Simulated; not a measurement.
Data:

PbF$_{2}$:
```cif
data_F2Pb
_chemical_formula_sum 'Pb1 F2'
_space_group_name_H-M_alt 'P 1'
_space_group_IT_number 1
_cell_length_a 4.20893
_cell_length_b 4.20893
_cell_length_c 4.20893
_cell_angle_alpha 60.000
_cell_angle_beta 60.000
_cell_angle_gamma 60.000
loop_
_space_group_symop_operation_xyz
  'x, y, z'
loop_
_atom_site_label
_atom_site_type_symbol
_atom_site_fract_x
_atom_site_fract_y
_atom_site_fract_z
_atom_site_occupancy
Pb1 Pb 0.00000 0.00000 0.00000 1
F1 F 0.25000 0.25000 0.25000 1
F2 F 0.75000 0.75000 0.75000 1
```

This is the HSE06-relaxed structure.

**Question.** All from the unnamed program at the HSE06 level (PAW), unless another level is named. Give the Bader charges.

**Answer.** Pb +1.66, F -0.83 e.

Space group Fm-3m (fluorite). The cell was relaxed with HSE06 under the symmetry of its start. Spin–orbit coupling is left out wherever it is not named.

Potentials: the later of the program's two PAW sets.
